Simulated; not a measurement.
An input:

Input:
```yaml
crystal:
  lattice:
    - [6.1763191012, 0.0, 0.0]
    - [0.0, 6.3304532608, 0.0]
    - [-0.0153052383, 0.0, 6.2327909371]
  atoms:
    - { symbol: Zn, position: [0.5, 0.0, 0.0] }
    - { symbol: Ga, position: [0.3502627849, 0.7644194578, 0.6606731792] }
    - { symbol: Ga, position: [0.6497372151, 0.2355805422, 0.3393268208] }
    - { symbol: Ga, position: [0.6497372151, 0.7644194578, 0.3393268208] }
    - { symbol: Ga, position: [0.3502627849, 0.2355805422, 0.6606731792] }
    - { symbol: Ga, position: [0.1541703011, 0.2545812057, 0.1496668665] }
    - { symbol: Ga, position: [0.8458296989, 0.7454187943, 0.8503331335] }
    - { symbol: Ga, position: [0.8458296989, 0.2545812057, 0.8503331335] }
    - { symbol: Ga, position: [0.1541703011, 0.7454187943, 0.1496668665] }
    - { symbol: Ga, position: [0.0, 0.5, 0.5] }
    - { symbol: Ga, position: [0.0, 0.0, 0.5] }
    - { symbol: Ga, position: [0.5, 0.5, 0.0] }
    - { symbol: Co, position: [0.1560260871, 0.5, 0.8431389568] }
    - { symbol: Co, position: [0.8439739129, 0.5, 0.1568610432] }
    - { symbol: Co, position: [0.3412002232, 0.0, 0.3518478483] }
    - { symbol: Co, position: [0.6587997768, 0.0, 0.6481521517] }
kpoints:
  mp_grid: { grid: [7, 7, 7] }
hamiltonian:
  xc: r2scan
  pseudopotentials: { kind: paw }
scf:
  occupations: { method: gaussian, width: 0.1 }
relax:
  f_tol: 0.01
  max_steps: 60
  cell: { stress_tol: 0.015 }
output: { eigenvalues: true }
```

Q: How many symmetry operations and irreducible k-points will the run report?

A: 4 operations, 100 of 343 k-points.

Q: With a cutoff of 500 eV, how many plane waves at Γ?

A: 6189.

It took around 40 core-minutes (rough) on shared server cores.

Space group P2/m. The workflow started from a Materials Project entry (that database holds measured and hypothetical structures alike); the Crystallography Open Database copy checked does not list it. With Zn and Ga taken as one species the cell has the higher symmetry P4_2/mnm, so it may be an ordered model of a mixed-site phase. Whether it is the stable phase at ambient conditions was not checked. The r²SCAN relaxation kept the symmetry of its start; whether a distortion lowers the energy is not shown. No spin polarisation was allowed.

Potentials: the later of the program's two PAW sets.

The program is a plane-wave DFT code.
